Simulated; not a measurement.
CaS:
```
CELL_PARAMETERS angstrom
      4.68977     0.00000     0.00000
     -2.34489     4.06146     0.00000
      0.00000     0.00000    32.00000
ATOMIC_POSITIONS crystal
  Ca 0.33333 0.66667 0.45904
  S  0.66667 0.33333 0.45369
  S  0.33333 0.66667 0.54631
  Ca 0.66667 0.33333 0.54096
```
Free-standing layer in the xy plane with vacuum along z and no interaction between images.

Relaxed with PBE.

### Question
All from PBE in a plane-wave PAW code, unless another level is named. Give the valence-band maximum.

### Answer
on the K–Γ line, 58 % of the way from K.

### Question
Give the conduction-band minimum.

### Answer
at Γ.

### Question
And the electron affinity (Kohn–Sham)?

### Answer
1.80 eV.

### Question
Next, the ionisation potential (Kohn–Sham)?

### Answer
5.52 eV.

Space group P-3m1. The layer was typed in or built on a layer type; whether it exists free-standing was not checked. The cell was relaxed with PBE under the symmetry of its start; whether a distortion lowers the energy is not shown.

Potentials: the later of the program's two PAW sets.

Edges and masses are those of Kohn–Sham bands, whose gap is no quasiparticle gap.
